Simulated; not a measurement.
A starting guess for TaTe:

```
CELL_PARAMETERS angstrom
      3.11821     0.00000     0.00000
      0.00000     3.11821     0.00000
      0.00000     0.00000     4.32161
ATOMIC_POSITIONS crystal
  Ta 0.00000 0.00000 0.00000
  Te 0.50000 0.50000 0.50000
```

Problem. What pressure does plane-wave PAW PBEsol find here?

Solution. -3.2 GPa.

Problem. Cell and atoms are relaxed under the start's symmetry. What changes?

Solution. The volume shrinks by 8.3 % and the energy changes by -563 meV/atom; the space group stays P4/mmm, but the cell ends almost cubic, close to the CsCl type (Pm-3m). Structure at the end of this first relaxation, on a coarse k-mesh:
```
CELL_PARAMETERS angstrom
      3.37573     0.00000     0.00000
      0.00000     3.37573     0.00000
      0.00000     0.00000     3.38316
ATOMIC_POSITIONS crystal
  Ta 0.00000 0.00000 0.00000
  Te 0.50000 0.50000 0.50000
```

The start of the workflow was typed in or built on a structure type; neither database checked (COD, Materials Project) lists it. Its standing as an ambient phase is unchecked. The PBEsol relaxation kept the symmetry of its start; whether a distortion lowers the energy is not shown. The run is not spin-polarised. Scalar-relativistic: spin–orbit coupling is off unless named, which matters more the heavier the elements.

Potentials: the later of the program's two PAW sets.
